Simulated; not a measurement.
SrAlGeH:
```xyz
4
Lattice="4.2682 0.0000 0.0000 -2.1341 3.6964 0.0000 0.0000 0.0000 4.9819" Properties=species:S:1:pos:R:3 pbc="T T T"
Sr     0.0000     2.4642     0.0108
Al     0.0000     0.0000     2.2814
Ge     2.1341     1.2321     2.8019
H      0.0000     0.0000     0.5314
```

Relaxed with PBE. Special points in fractions of this cell's reciprocal vectors: Γ (0.000, 0.000, 0.000); M (0.500, 0.000, 0.000); K (0.333, 0.333, 0.000); A (0.000, 0.000, 0.500); L (0.500, 0.000, 0.500); H (0.333, 0.333, 0.500).

**Question.** List the band energies nearest the valence-band maximum at these points for DFT-PBE with PAW potentials.

**Answer.** In eV from the valence-band maximum; about four levels below and three above (degenerate sets whole), none deeper than 8.9 eV; points with the same levels are listed once.

| k | below | above |
|---|---|---|
| Γ | -4.61 -1.38 -0.52 -0.52 | 1.38 3.21 3.21 |
| M | -6.32 -3.16 -1.40 -0.59 | 0.72 2.23 2.89 |
| K | -6.23 -3.52 -2.64 -0.64 | 1.22 2.82 4.01 |
| A | -5.96 -0.12 -0.12 -0.01 | 1.51 1.99 1.99 |
| L | -5.73 -3.99 -1.71 -1.49 | 1.45 3.33 4.57 |
| H | -6.00 -3.79 -2.84 -1.16 | 2.24 3.95 5.08 |

Space group P3m1. The workflow started from a Materials Project entry (that database holds measured and hypothetical structures alike); the Crystallography Open Database copy checked does not list it. Whether it is the stable phase at ambient conditions was not checked. The cell was relaxed with PBE under the symmetry of its start; whether a distortion lowers the energy is not shown. Spin–orbit coupling is left out wherever it is not named.

Potentials: the later of the program's two PAW sets.
